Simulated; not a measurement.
Settings compared: InHgSe₂

input.yaml:

```yaml
crystal:
  lattice:
    - [-3.941583, 3.941583, 3.34217]
    - [3.941583, -3.941583, 3.34217]
    - [3.941583, 3.941583, -3.34217]
  atoms:
    - { symbol: In, position: [0.75, 0.25, 0.5] }
    - { symbol: In, position: [0.25, 0.75, 0.5] }
    - { symbol: Hg, position: [0.25, 0.25, 0.0] }
    - { symbol: Hg, position: [0.75, 0.75, 0.0] }
    - { symbol: Se, position: [0.6714, 0.1714, 0.8428] }
    - { symbol: Se, position: [0.1714, 0.3286, 0.5] }
    - { symbol: Se, position: [0.3286, 0.8286, 0.1572] }
    - { symbol: Se, position: [0.8286, 0.6714, 0.5] }
  symmetry: { tolerance: 0.0003 }
kpoints:
  mp_grid: { grid: [4, 4, 4], shift: [0, 0, 0] }
magnetization:
  spin_polarized: false
scf:
  occupations: { method: fermi_dirac }
hamiltonian:
  pseudopotentials: { kind: paw }
  xc: pbe
basis:
  ecutwfc: 420
output:
  forces: true
  stress: true
  eigenvalues: true
relax:
  max_steps: 40
  cell: {}
```

Launch command:

```bash
dft run input.yaml --threads 1 --pin off --max-ram 2560MiB --backend cpu --events-out ev --progress --plain --runs-dir out
```

Origin of the cell: a known structure type with other elements, at an estimated volume, so it need not be a known compound.

The smearing width isn't typed, so it takes its default of 0.1 eV.

Output of this run (shortened):

```
Pseudopotentials: kind: paw
Pseudopotential: In, paw, valence charge 13, recommended cutoff 420 eV (normal), In.paw
Pseudopotential: Hg, paw, valence charge 20, recommended cutoff 420 eV (normal), Hg.paw
Pseudopotential: Se, paw, valence charge 16, recommended cutoff 420 eV (normal), Se.paw
Functional definition: PBE
  exchange = pbe_x(kappa = kappa, mu = beta*pi^2/3)
  correlation = pbe_c(beta = beta)
Crystal: 8 atoms, lattice volume = 207.697 Å³
Basis set: ecut = 420 eV, 4063 PW (Γ), exchange–correlation on 90×90×90 points (8 copies of the dense FFT grid, shifted against one another)
Bands: 78, of which v1, the nominal top of the filled ones, is band 65 counted from 1 (64 counted from 0)
Symmetry: 16 space group operations
Space group: I4/mcm (ITA 140), of the structure as read, at distance tolerance 1.8e-3 Å
[… 7 lines left out …]
Initial density: superposition of atomic densities (neutral atoms: chi_scale 0, normalization atom), corrected by the library's trained network
Functional: x = pbe(κ = 0.804, μ = 0.219515), c = pbe(β = 0.066725)
SCF iter   1: F=—  HF=-60700.187613 eV  Δρ=1.57e-3  dr2=5.97e-3  defer=4
SCF iter   2: F=—  HF=-60700.189389 eV  Δρ=9.97e-4  dr2=3.06e-3  defer=9
SCF iter   3: F=—  HF=-60700.189232 eV  Δρ=2.81e-4  dr2=2.87e-4  defer=9
SCF iter   4: F=—  HF=-60700.189242 eV  Δρ=1.34e-4  dr2=8.26e-5  defer=9
SCF iter   5: F=—  HF=-60700.189217 eV  Δρ=4.25e-5  dr2=6.53e-6  defer=9
SCF iter   6: F=—  HF=-60700.189219 eV  Δρ=1.55e-5  dr2=8.43e-7  defer=9
SCF iter   7: F=—  HF=-60700.189219 eV  Δρ=5.74e-6  dr2=1.10e-7  defer=9
SCF iter   8: F=-60700.189219 eV  HF=-60700.189219 eV  Δρ=2.35e-6  dr2=2.00e-8
relax step   1: F+E_penalty+E_count = -60700.189219 eV  Δ(F+E_penalty+E_count) = +0.000e0 eV  max|allowed force component| = 9.140e-1 eV/Å  Δτ_max = 0.0000 Å  P = +5.226 GPa  Ω = 207.697 Å³ […]
relax step   2: F+E_penalty+E_count = -60700.499521 eV  Δ(F+E_penalty+E_count) = -3.103e-1 eV  max|allowed force component| = 3.496e-1 eV/Å  Δτ_max = 0.1430 Å  P = -1.568 GPa  Ω = 220.491 Å³ […]
relax step   3: F+E_penalty+E_count = -60700.574255 eV  Δ(F+E_penalty+E_count) = -7.473e-2 eV  max|allowed force component| = 5.198e-2 eV/Å  Δτ_max = 0.0525 Å  P = -0.441 GPa  Ω = 219.174 Å³ […]
relax step   4: F+E_penalty+E_count = -60700.577686 eV  Δ(F+E_penalty+E_count) = -3.431e-3 eV  max|allowed force component| = 6.030e-3 eV/Å  Δτ_max = 0.0023 Å  P = +0.012 GPa  Ω = 217.204 Å³ […]
relax step   5: F+E_penalty+E_count = -60700.579454 eV  Δ(F+E_penalty+E_count) = -1.768e-3 eV  max|allowed force component| = 5.954e-3 eV/Å  Δτ_max = 0.0000 Å  P = +0.005 GPa  Ω = 217.204 Å³  stress off target by 1.46e-2 GPa […]
SCF 5 converged in 7 iterations: F = -60700.579454 eV  dr2 = 6.53e-11
basis re-selected at this cell: Δ(F+E_penalty+E_count) = -1.768e-3 eV, ΔP = -0.007 GPa vs the last step (what re-selecting the basis moved, of the pressure what is left beyond the Pulay corre […]
SCF converged after 7 iterations
Free energy (F): -60700.579454 eV
Harris-Foulkes:  -60700.579454 eV  (|F-HF|=2.91e-11)
Internal energy: -60700.463460 eV  (E = F + TS)
E sigma→0 (E₀):  -60700.521457 eV
Entropy (-TS):   -0.115994 eV (-14.499 meV/atom)
Fermi energy:    8.329483 eV
--- Per-component energies (eV) ---
  E_band       = -2554.159926
  E_kinetic    = 2163.334849
  E_local      = -17866.056036  (includes V_loc(G=0)·N_el)
  E_nonlocal   = -1498.647983
  E_hartree    = 8190.121302
  E_xc         = -1283.744906
  E_vxc        = -1109.682161  (∫ρ·V_xc dr)
  E_paw        = -35849.205204  (= ΣΔE_a)
  E_vpaw       = -623.351273  (= ΣTr[D̂ρ^β])
  E_aug_tail   = -0.000478  (compensation charges beyond the density's cutoff)
  E_ewald      = -14556.265005
  E_smearing   = -0.115994  (= −TS)
  Σ components = -60700.579454   (vs F -60700.579454, Δ=0.00e0)
--- Forces (eV/Å), atoms counted from 1 ---
  atom   1  In     0.000000     0.000000     0.000000
  atom   2  In     0.000000     0.000000     0.000000
  atom   3  Hg    -0.000000     0.000000     0.000000
  atom   4  Hg     0.000000    -0.000000     0.000000
  atom   5  Se     0.005954     0.005954     0.000000
  atom   6  Se    -0.005954     0.005954     0.000000
  atom   7  Se    -0.005954    -0.005954     0.000000
  atom   8  Se     0.005954    -0.005954     0.000000
  max |Σ_I F_I| component: 3.47e-18 eV/Å
--- Stress (GPa, compression-positive) ---
        0.000694       0.000000       0.000000
        0.000000       0.000694      -0.000000
        0.000000       0.000000       0.014618
  P = ⅓ Tr σ = 0.0053 GPa (0.053 kbar)
--- Relaxed structure (4 steps of the walk, 4 accepted, 1 SCFs on fresh bases) ---
  F+E_penalty+E_count = -60700.579454 eV   max|allowed force component| = 5.954e-3 eV/Å   (the final SCF, on the basis selected at the relaxed cell)
  cell:  # Å, volume = 217.2045 Å³
    - [-3.951711, 3.951711, 3.477270]
    - [3.951711, -3.951711, 3.477270]
    - [3.951711, 3.951711, -3.477270]
  atoms:
    - { symbol: In, position: [0.75, 0.250000, 0.500000] }
    - { symbol: In, position: [0.250000, 0.75, 0.5] }
    - { symbol: Hg, position: [0.25, 0.25, 3.369e-19] }
    - { symbol: Hg, position: [0.750000, 0.750000, 3.369e-19] }
    - { symbol: Se, position: [0.679318, 0.179318, 0.858636] }
    - { symbol: Se, position: [0.179318, 0.320682, 0.5] }
    - { symbol: Se, position: [0.320682, 0.820682, 0.141364] }
    - { symbol: Se, position: [0.820682, 0.679318, 0.5] }
```

The same input was run again with these changes:

1. `magnetization` { spin_polarized: false } → { spin_polarized: true } (starts: ferro); `hamiltonian.xc` pbe → revpbe; typed moments: In1 3, In2 2, Hg3 2, Hg4 1, Se5 3, Se6 1, Se7 1, Se8 2
2. `kpoints.mp_grid.grid` [4, 4, 4] → [2, 2, 2]; `scf.mixing.preconditioner` default → kerker
3. `scf.occupations.method` fermi_dirac → methfessel_paxton; `scf.occupations.width` default → 0.025
4. `kpoints.KSPACING` default → 400; `scf.max_iter` default → 75

| run | end | SCF iterations | volume (Å³/atom) | max force component (eV/Å) | moment (μB) | ΔE(σ→0) (meV/atom) |
| --- | --- | --- | --- | --- | --- | --- |
| base | converged | 35 | 27.15 | 0.006 | – | 0 |
| 1 | cut by time | 87 | – | – | – | – |
| 2 | converged | 35 | 27.05 | 0.006 | – | 7.26 |
| 3 | converged | 35 | 26.98 | 0.005 | – | 0.25 |
| 4 | input refused | 0 | – | – | – | – |

Energies are compared only where functional, datasets, charge and starting cell are the same.

Not properties of the system: run 2 (too coarse or loose: `kpoints.mp_grid.grid` = [2, 2, 2]).

Caveats of the base run: no spin-orbit coupling, though heavy elements are present; the k mesh is coarse if the cell is a metal; the relaxation held the start's symmetry, so the end may be a saddle point.

The base run ran for 86 s on 1 thread of Arm Neoverse V1, with other jobs on the host, peak memory 0.56 GiB, from the program's own first density.
